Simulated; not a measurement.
Mo₂N (anti-anatase)

```yaml
crystal:
  lattice:
    - [-2.12758, 2.12758, 3.96235]
    - [2.12758, -2.12758, 3.96235]
    - [2.12758, 2.12758, -3.96235]
  atoms:
    - { symbol: Mo, position: [0.98639, 0.48639, 0.50000] }
    - { symbol: Mo, position: [0.23639, 0.23639, 0.00000] }
    - { symbol: Mo, position: [0.76361, 0.76361, 0.00000] }
    - { symbol: Mo, position: [0.51361, 0.01361, 0.50000] }
    - { symbol: N, position: [0.25000, 0.75000, 0.50000] }
    - { symbol: N, position: [0.50000, 0.50000, 0.00000] }
```

The slice is a (1 0 -1) plane (indices of the conventional cell) through the point (0.514, 0.014, 0.500) (fractional), spanned by u = [101] and v = [121] in vectors of this cell: u (4.26 Å) and v (8.99 Å, at 90° to u). It covers one period; positions are fractions (u, v).

Level of theory: r2SCAN (plane waves to 500 eV, PAW, scalar-relativistic). k mesh 15×15×15. These are valence fields of a PAW run, semicore shells included where kept as valence: close to a nucleus they are smooth pseudo fields. Mo2N is run without spin polarisation. Mo2N was relaxed with its symmetry unable to fall.

**Question.** Sketch the electrostatic potential energy of an electron, from the cell's mean on this plane as a map.

**Answer.** 
```
|xxxx  ##%%%%##  xx|
|xx  --++----++--  |
|::==++::    ::++==|
|::==++        ++==|
|    ==::    ::==  |
|xx  ::**++++**::  |
|xx  --**====**--  |
|    ==        ==  |
|++**::xxxxxxxx::**|
|@@@@..xxxxxxxx..@@|
|%%%%--xxxxxxxx--%%|
|::==++        ++==|
|    ==++::::++==  |
|    --++----++--  |
|    ==::    ::==  |
|==**++        ++**|
|==++++  xxxx  ++++|
|xx  --::    ::--  |
|xxxx  ********  xx|
|xxxx  **@@@@**  xx|
```
Scale: ten equal steps from 8.00 (start of ' ') to 16.41 (end of '@'), in the order ' .:-=+*#%@'. Values: electrostatic potential energy of an electron, from the cell's mean, in eV. The map has 9 points along u (two characters each, u = 0 at the left) and 20 along v (v = 0 in the bottom row). Points within 0.9 Å of a nucleus are blanked (x), as the pseudised field means little there. Values under 8 eV are set to 8. The zero, the cell's mean, hangs on the PAW cores.
